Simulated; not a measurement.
ScC (rock salt), relaxed with LDA (plane waves, PAW): a = 4.5912 Å, b = 4.5912 Å, c = 4.5912 Å, α = 90.00°, β = 90.00°, γ = 90.00°.

| Quantity | Value |
|---|---|
| ΔH_f (eV/atom) | -0.22 |
| B₀ by P(V) fit (GPa) | 175 |

Task: The same phase is relaxed and computed with PBE in the same code. What are the cell and these values now?

Result: a = 4.680 Å, b = 4.680 Å, c = 4.680 Å, α = 90.00°, β = 90.00°, γ = 90.00°.

* **ΔH_f (eV/atom)**: -0.15
* **B₀ by P(V) fit (GPa)**: 153

Standing as an ambient phase not checked: ScC, rock salt. All cells were relaxed under the symmetry of their starts (and spin orders); stability against distortions was not tested throughout. Rows with no word on spin ran without spin polarisation.

Potentials: the later of the program's two PAW sets.

The program is a plane-wave DFT code.

Formation energies count from the lowest solids of the elements computed at the same level, not from gases.
